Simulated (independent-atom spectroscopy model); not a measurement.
**X-ray reflectivity of InP / NbN / TiSi₂ / Si**

Simulated: specular X-ray reflectivity by Parratt recursion with Névot-Croce roughness and Henke factors; no beam divergence or background; θ is the grazing angle of incidence, not 2θ. Photon energy 6930.3 eV; layers from the top.

```
layer  density (g/cm³)  thickness (nm)  roughness of its top (nm)
  InP             4.46            6.76                       0.34
  NbN             8.28            14.3                       0.32
TiSi₂             3.75            54.9                       0.87
   Si             2.33       substrate                       0.72
```

| θ (°) | log₁₀ R |
| --- | --- |
| 0.06 | -0.02 |
| 0.07 | -0.02 |
| 0.08 | -0.02 |
| 0.09 | -0.02 |
| 0.1 | -0.03 |
| 0.11 | -0.03 |
| 0.12 | -0.03 |
| 0.13 | -0.03 |
| 0.14 | -0.04 |
| 0.15 | -0.04 |
| 0.16 | -0.04 |
| 0.17 | -0.05 |
| 0.18 | -0.05 |
| 0.19 | -0.05 |
| 0.2 | -0.06 |
| 0.21 | -0.06 |
| 0.22 | -0.07 |
| 0.23 | -0.07 |
| 0.24 | -0.08 |
| 0.25 | -0.08 |
| 0.26 | -0.09 |
| 0.27 | -0.09 |
| 0.28 | -0.10 |
| 0.29 | -0.10 |
| 0.3 | -0.11 |
| 0.31 | -0.12 |
| 0.32 | -0.13 |
| 0.33 | -0.14 |
| 0.34 | -0.15 |
| 0.35 | -0.16 |
| 0.36 | -0.17 |
| 0.37 | -0.19 |
| 0.38 | -0.21 |
| 0.39 | -0.23 |
| 0.4 | -0.26 |
| 0.41 | -0.29 |
| 0.42 | -0.33 |
| 0.43 | -0.38 |
| 0.44 | -0.44 |
| 0.45 | -0.53 |
| 0.46 | -0.64 |
| 0.47 | -0.76 |
| 0.48 | -0.88 |
| 0.49 | -1.02 |
| 0.5 | -1.18 |
| 0.51 | -1.36 |
| 0.52 | -1.51 |
| 0.53 | -1.59 |
| 0.54 | -1.61 |
| 0.55 | -1.63 |

The reflectivity stays below one half from 0.42° on. Away from its ends the grid shows no minima deeper than 0.02 in log₁₀ R, and log₁₀ R is -1.6 at 0.55°.
